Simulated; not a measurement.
Hf2CO2:
```
CELL_PARAMETERS angstrom
      3.27420     0.00000     0.00000
     -1.63710     2.83554     0.00000
      0.00000     0.00000    36.00000
ATOMIC_POSITIONS crystal
  O  0.33333 0.66667 0.43574
  Hf 0.66667 0.33333 0.46169
  C  0.00000 0.00000 0.50000
  Hf 0.33333 0.66667 0.53831
  O  0.66667 0.33333 0.56426
```
Free-standing layer in the xy plane with vacuum along z and no interaction between images.

Relaxed with PBE.

Q: All from DFT-PBE with PAW potentials, unless another level is named. Give the electron affinity (Kohn–Sham).

A: 4.35 eV.

Q: What about the ionisation potential (Kohn–Sham)?

A: 5.34 eV.

Q: Give the hole effective mass with spin–orbit coupling, in the valley at Γ.

A: 0.25 mₑ.

Q: Give the hole effective mass, in the valley at Γ.

A: band 1: 0.43 mₑ; band 2: 0.18 mₑ.

Space group P-3m1 (M2XT2 MXene (fcc sites)-type). The layer was typed in or built on a layer type; whether it exists free-standing was not checked. The PBE relaxation kept the symmetry of its start; its stability against distortions is not shown here. The run is not spin-polarised. Scalar-relativistic: spin–orbit coupling is off unless named, which matters more the heavier the elements.

Potentials: the later of the program's two PAW sets.

Edges and masses are those of Kohn–Sham bands, whose gap is no quasiparticle gap.
